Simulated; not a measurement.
The relaxed structure here is a generated cell of Al2Cu: the first start was made by placing the elements on the sites of a structure type, and the end was not matched to a known phase here, so it may be hypothetical. Known forms of Al2Cu include space group No. 140.

The end point of a relaxation of Al2Cu. Level of theory: PBE (plane waves to 420 eV, PAW, scalar-relativistic).

```
CELL_PARAMETERS angstrom
      2.27896    -3.51089     0.00000
      2.27896     3.51089     0.00000
      0.00000     0.00000    11.33483
ATOMIC_POSITIONS crystal
  Al 0.54965 0.45035 0.25000
  Al 0.45035 0.54965 0.75000
  Al 0.56472 0.56472 0.00000
  Al 0.43528 0.43528 0.50000
  Al 0.19424 0.92676 0.90040
  Al 0.07324 0.80576 0.59960
  Al 0.92676 0.19424 0.09960
  Al 0.80576 0.07324 0.40040
  Cu 0.15834 0.72059 0.35933
  Cu 0.27941 0.84166 0.14067
  Cu 0.72059 0.15834 0.64067
  Cu 0.84166 0.27941 0.85933
```

Task: Determine the symmetry and give the standard cell with its independent sites.

Result: Space group C222₁ (No. 20); a = 4.558 Å, b = 7.022 Å, c = 11.335 Å, α = β = γ = 90.00°

```
atom  site  symmetry       x       y       z
----  ----  --------  ------  ------  ------
Al      4b       .2.  0.0000  0.4503  0.2500
Al      4a       2..  0.5647  0.0000  0.0000
Al      8c         1  0.0605  0.1337  0.0996
Cu      8c         1  0.0605  0.7811  0.1407
```

Task: Give the shortest distances between elements (the closest pairs, up to four, under 3.6 Å).

Result: Al–Cu 2.52 Å; Cu–Cu 2.54 Å; Al–Al 2.69 Å.

```yaml
volume_per_atom: 15.12 Å³
band_gap: no gap (metallic)
Density of states at the Fermi level: about 0.27 states/eV/atom (0.05 eV Fermi–Dirac broadening, 10×10×4 k-mesh)
```

No spin polarisation in the result.

The run could not lose the symmetry of its start: the end is stationary, and may be a saddle point rather than a minimum.
